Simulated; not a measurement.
## Stress against strain in Li

```yaml
crystal:
  lattice:
    - [-1.75000, 1.75000, 1.75000]
    - [1.75000, -1.75000, 1.75000]
    - [1.75000, 1.75000, -1.75000]
  atoms:
    - { symbol: Li, position: [0.00000, 0.00000, 0.00000] }
```

Conventional cell: a = 3.500 Å, b = 3.500 Å, c = 3.500 Å, α = 90.00°, β = 90.00°, γ = 90.00°. Around Li (atom 1) lie 8 Li at 3.03 Å.

The structure is an experimental refinement, used without relaxation.

Level of theory: DFT, PBEsol, all-electron LAPW, scalar-relativistic.

Sampling and basis: a Γ-centred 15×15×15 k mesh, Fermi–Dirac smearing of 0.08 eV, basis error target 0.25 meV/atom, no spin polarisation.

The strain is applied along the Cartesian axes of the cell as listed (the other components stay zero). Fractional coordinates are held (clamped ions).

σ is the change of stress from the unstrained cell, whose pressure is -0.71 GPa (positive in compression); in σ tension is positive, so slopes are stress–strain coefficients at that pressure. In a metal the k mesh adds noise.

Only quantities that a quadratic follows smoothly over the whole series are listed; rougher ones are left out.

```
    εzz  σzz (GPa)  σxx (GPa)
-0.0300      -0.35      -0.37
-0.0100      -0.10      -0.12
 0.0000       0.00       0.00
 0.0100       0.10       0.12
 0.0200       0.19       0.23
 0.0300       0.28       0.33
```

Problem. Fit the series and read off the stiffness at zero strain.

Solution. Least-squares fits y = p0 + p1 x + p2 x² to the rows give σzz (GPa): p1 = 10.4, p2 = -42; σxx (GPa): p1 = 11.7, p2 = -24. So C11 = 10 GPa and C12 = 12 GPa, which gives B = (C11 + 2 C12)/3 = 11 GPa.

Problem. One run, at εzz = -0.0200, is withheld. Predict its row.

Solution. The fits give -0.22, -0.24; the run gave -0.22, -0.24.

Timing: 7 timed runs behind this took 2.3 to 4 s of wall time each (median 3.8 s), on one thread of Arm Neoverse V2 or Intel Xeon Platinum 8488C (Sapphire Rapids). Launch command: `dft run input.yaml --threads 1 --pin off --max-ram 3072MiB --backend cpu --events-out ev --progress --plain --runs-dir out`. The hosts were shared, and the program was a development build.
